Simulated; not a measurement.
A starting guess for La2TaReN6:

```yaml
crystal:
  lattice:
    - [0.00000, 4.03940, 4.03940]
    - [4.03940, 0.00000, 4.03940]
    - [4.03940, 4.03940, 0.00000]
  atoms:
    - { symbol: La, position: [0.25000, 0.25000, 0.25000] }
    - { symbol: La, position: [0.75000, 0.75000, 0.75000] }
    - { symbol: Ta, position: [0.50000, 0.50000, 0.50000] }
    - { symbol: Re, position: [0.00000, 0.00000, 0.00000], spin: 2.0 }
    - { symbol: N, position: [0.74595, 0.74595, 0.25405] }
    - { symbol: N, position: [0.25405, 0.25405, 0.74595] }
    - { symbol: N, position: [0.25405, 0.74595, 0.74595] }
    - { symbol: N, position: [0.74595, 0.25405, 0.25405] }
    - { symbol: N, position: [0.74595, 0.25405, 0.74595] }
    - { symbol: N, position: [0.25405, 0.74595, 0.25405] }
```

What pressure and largest force component does DFT-r²SCAN with PAW potentials find here?

-4.3 GPa and 3.59 eV/Å.

Cell and atoms are relaxed under the start's symmetry. What changes?

The volume shrinks by 2.3 % and the energy changes by -88 meV/atom; space group Fm-3m. Structure at the end of this first relaxation, on a coarse k-mesh:
```yaml
crystal:
  lattice:
    - [0.00000, 4.00785, 4.00785]
    - [4.00785, 0.00000, 4.00785]
    - [4.00785, 4.00785, 0.00000]
  atoms:
    - { symbol: La, position: [0.25000, 0.25000, 0.25000] }
    - { symbol: La, position: [0.75000, 0.75000, 0.75000] }
    - { symbol: Ta, position: [0.50000, 0.50000, 0.50000] }
    - { symbol: Re, position: [0.00000, 0.00000, 0.00000] }
    - { symbol: N, position: [0.75531, 0.75531, 0.24469] }
    - { symbol: N, position: [0.24469, 0.24469, 0.75531] }
    - { symbol: N, position: [0.24469, 0.75531, 0.75531] }
    - { symbol: N, position: [0.75531, 0.24469, 0.24469] }
    - { symbol: N, position: [0.75531, 0.24469, 0.75531] }
    - { symbol: N, position: [0.24469, 0.75531, 0.24469] }
```

The start of the workflow was typed in or built on a structure type; neither database checked (COD, Materials Project) lists it. Whether it is the stable phase at ambient conditions was not checked. The r²SCAN relaxation kept the symmetry of its start; its stability against distortions is not shown here. The workflow began spin-polarised and lost its moments. Scalar-relativistic: spin–orbit coupling is off unless named, which matters more the heavier the elements.

Potentials: the later of the program's two PAW sets.
